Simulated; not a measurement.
BeCo:
```cif
data_BeCo
_chemical_formula_sum 'Be1 Co1'
_space_group_name_H-M_alt 'P 1'
_space_group_IT_number 1
_cell_length_a 2.47921
_cell_length_b 2.47921
_cell_length_c 2.94668
_cell_angle_alpha 90.000
_cell_angle_beta 90.000
_cell_angle_gamma 90.000
loop_
_space_group_symop_operation_xyz
  'x, y, z'
loop_
_atom_site_label
_atom_site_type_symbol
_atom_site_fract_x
_atom_site_fract_y
_atom_site_fract_z
_atom_site_occupancy
Be1 Be 0.50000 0.50000 0.50000 1
Co1 Co 0.00000 0.00000 0.00000 1
```
The run is spin-polarised; directions of the spins, atom by atom: 0 ↑.

This is the r²SCAN-relaxed structure.

Problem. All from the unnamed program at the r²SCAN level (PAW), unless another level is named. Give the density of states at the Fermi level.

Solution. 0.38 states/eV per atom (mean over ±0.08 eV).

Problem. Predict the formation energy from the elements (no fitted shifts).

Solution. -0.17 eV/atom.

Space group P4/mmm (L1₀ or tetragonal B2). A made-up cell: these elements were put on the sites of a structure type; neither database checked (COD, Materials Project) lists it. COD files the formula under space group No. 221. Its standing as an ambient phase is unchecked. Symmetry was held in the r²SCAN relaxation; whether a distortion lowers the energy is not shown. Spin order of the final state: ferromagnetic, chosen from 4 collinear starts compared on coarse meshes (ties went to the first, and starts can fall back to one state), not a proven ground state. Other orbital occupations within this spin state were not tried. The references are the lowest solids computed at this level, not always the standard phases.

Potentials: the earlier of the program's two PAW sets.
